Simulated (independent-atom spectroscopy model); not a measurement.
Model calculation of the angle-resolved photoelectron peak ratio of a uniform film on a substrate, with effective attenuation lengths from TPP-2M inelastic mean free paths (nominal band gaps) corrected for elastic scattering by the single-scattering albedo, Dirac-Hartree-Slater cross sections, magic-angle geometry in the dipole approximation. Angles are from the surface normal. Film Si (2.13 g/cm³) on Al₂O₃ (3.95 g/cm³), photon energy 1486.7 eV, peaks Si 2s (film) and O 1s (substrate).

Attenuation lengths: 2.82 nm for the film peak in the film, 2.12 nm for the substrate peak in the film and 2.06 nm in the substrate.

Question: The model is R = R∞·[1 − exp(−d/(L_f cos θ))]/exp(−d/(L_s cos θ)), with L_f and L_s the lengths of the film and substrate peaks in the film, and R∞ = 0.2942 the ratio of the two bulk signals. How thick is the film?

```
emission angle (°)  film/substrate ratio
                 0                  32.0
                10                  34.4
                20                  43.5
                30                  67.2
                40                   138
                45                   231
```

Answer: d = 10 nm. At normal emission 1 − exp(−d/L_f) = 0.971 and exp(−d/L_s) = 0.00894, which gives R ≈ 32.0.
